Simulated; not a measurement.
For a tunnel junction or a leaky gate film, the slowest evanescent state at the electrodes' Fermi level sets the resistance.

MgO serves as the reference. The Fermi level is put at mid-gap. Of the planes computed for each crystal, the one with the slowest decay is listed. Wanted: the thickness for 4 decades of attenuation, and how many decades a 1.0 nm film gains over the reference.

Where the numbers come from: plane, in the cell as filed, gap, decay constant k, slowest state: r²SCAN, complex band structure, on cells taken as filed or relaxed beforehand.

Not checked to be the ambient phase: BaHI (P4/nmm, tP6). Spin–orbit coupling is left out unless named; in separate runs it moves the gap by BaHI (P4/nmm, tP6) −0.10 eV (r²SCAN).

| crystal | plane, in the cell as filed | gap on the mesh (eV) | k at mid-gap (1/Å) | planes computed | slowest state |
|---|---|---|---|---|---|
| LiCl (rock salt) | (111) | 7.40 | 0.432 | 2 | at Γ |
| MgO (rock salt), reference | (111) | 5.76 | 0.362 | 3 | at Γ |
| CaO (rock salt) | (001) | 4.20 | 0.323 | 2 | at Γ |
| BaHI (P4/nmm, tP6) | (110) | 3.22 | 0.347 | 1 | at Γ |
| NaCl (rock salt) | (111) | 6.02 | 0.405 | 2 | at Γ |

The figures follow from the printed values by these rules: decades per nm = 2k × 10 Å/ln 10 = 8.686 k; thickness = 4/(decades per nm); extra decades of a 1.0 nm film = 1.0 × (row − reference).

Work out decades per nm, thickness and decades beyond the reference for LiCl.


decades per nm: 8.686 × 0.432 = 3.752; thickness: 4/3.752 = 1.07 nm; decades beyond the reference: 1.0 × (3.752 − 3.144) = 0.6.

Which order results for decades per nm (highest first)?

The same steps for every row:

| crystal | decades per nm | thickness (nm) | decades beyond the reference |
|---|---|---|---|
| LiCl (rock salt) | 3.752 | 1.07 | 0.6 |
| MgO (rock salt), reference | 3.144 | 1.27 | 0.0 |
| CaO (rock salt) | 2.806 | 1.43 | −0.3 |
| BaHI (P4/nmm, tP6) | 3.014 | 1.33 | −0.1 |
| NaCl (rock salt) | 3.518 | 1.14 | 0.4 |

In order of decades per nm, highest first: LiCl (3.752 ± 0.23) ≈ NaCl (3.518 ± 0.21), MgO (3.144 ± 0.19) ≈ BaHI (P4/nmm, tP6) (3.014 ± 0.18) ≈ CaO (2.806 ± 0.17). The ± follows from allowances picked for this note (decay constant k 6 %), carried to first order and added in quadrature; ≈ joins neighbours closer than their two ± added in quadrature. On this figure 2 of 4 candidates do clearly better than the reference.

The gaps are the functional's own, as a rule smaller than measured ones, and k shrinks with them; planes not computed could decay more slowly; interface matching and symmetry filtering by the electrodes are not included. Where several phases of a formula are at hand, those over 0.1 eV/atom above the lowest were not drawn (by r²SCAN where it compared them, else by the largest value; a layered or molecular lowest phase counts only with a dispersion term); other phases could lie lower still. Crystals of Pb, Bi, Tl or Hg, those whose gap spin–orbit coupling moves by over 0.3 eV, and those of Te, I or Sb with no such test at hand were not drawn. Rows were sampled with a lean to familiar crystals, related or not, whatever their agreement with measurement; tables with many equal figures were not kept. Limits of the draw: gap over 1 eV, no layered crystals, primitive or conventional cells alone; no unfamiliar magnets, and cubic perovskites only if shown or known to be stable. As a rule kept out of such tables: 4f compounds, open-shell compounds run without a Hubbard term, cells found unstable in the tests at hand, cells close to a higher symmetry, and runs set to a pressure or over 12 % in volume from the crystal's fullest run.
